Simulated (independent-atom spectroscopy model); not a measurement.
## X-ray reflectivity of Au / SiO₂

Calculated: specular X-ray reflectivity by Parratt recursion with Névot-Croce roughness and Henke factors; no beam divergence or background; θ is the grazing angle of incidence, not 2θ. Photon energy 8047.8 eV; layers from the top.

```
layer  density (g/cm³)  thickness (nm)  roughness of its top (nm)
   Au            18.76            8.63                       0.67
 SiO₂              2.2       substrate                       0.95
```

| θ (°) | log₁₀ R |
| --- | --- |
| 0.1 | -0.02 |
| 0.15 | -0.03 |
| 0.2 | -0.04 |
| 0.25 | -0.05 |
| 0.3 | -0.07 |
| 0.35 | -0.09 |
| 0.4 | -0.12 |
| 0.45 | -0.16 |
| 0.5 | -0.23 |
| 0.55 | -0.35 |
| 0.6 | -0.57 |
| 0.65 | -0.95 |
| 0.7 | -1.56 |
| 0.75 | -2.23 |
| 0.8 | -2.01 |
| 0.85 | -1.82 |
| 0.9 | -1.82 |
| 0.95 | -1.93 |
| 1 | -2.15 |
| 1.05 | -2.48 |
| 1.1 | -2.91 |
| 1.15 | -3.31 |
| 1.2 | -3.30 |
| 1.25 | -3.15 |
| 1.3 | -3.09 |
| 1.35 | -3.12 |
| 1.4 | -3.22 |
| 1.45 | -3.40 |
| 1.5 | -3.65 |
| 1.55 | -3.93 |
| 1.6 | -4.18 |
| 1.65 | -4.30 |
| 1.7 | -4.31 |
| 1.75 | -4.31 |
| 1.8 | -4.34 |
| 1.85 | -4.43 |
| 1.9 | -4.56 |
| 1.95 | -4.74 |
| 2 | -4.93 |
| 2.05 | -5.12 |

The reflectivity stays below one half from 0.55° on. Away from its ends the grid shows 2 minima deeper than 0.02 in log₁₀ R, and log₁₀ R is -5.1 at 2.05°.
